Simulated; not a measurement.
An input:

Input:
```yaml
crystal:
  lattice:
    - [0.0, 2.7837554913, 2.7837554913]
    - [2.7837554913, 0.0, 2.7837554913]
    - [2.7837554913, 2.7837554913, 0.0]
  atoms:
    - { symbol: Zn, position: [0.0, 0.0, 0.0] }
    - { symbol: Se, position: [0.75, 0.75, 0.75] }
kpoints:
  mp_grid: { grid: [9, 9, 9] }
basis: { xc_grid: 2 }
hamiltonian:
  xc: lda
  pseudopotentials: { paw: { folder: ./paw }, kind: paw }
scf:
  occupations: { method: gaussian, width: 0.01 }
relax:
  f_tol: 0.002
  max_steps: 60
  cell: { stress_tol: 0.008 }
output: { eigenvalues: true }
```

Task: How many symmetry operations and irreducible k-points will the run report?

Result: 24 operations, 35 of 729 k-points.

Task: With a cutoff of 420 eV, how many plane waves at Γ?

Result: 869.

It took very roughly 8 core-seconds on shared server cores.

Space group F-43m (zinc blende). The LDA relaxation kept the symmetry of its start.

Potentials: the earlier of the program's two PAW sets. The files were generated under PBE; for other functionals the program regenerates the frozen cores, and for LDA and PBEsol the local potential too.

The program is a plane-wave DFT code.
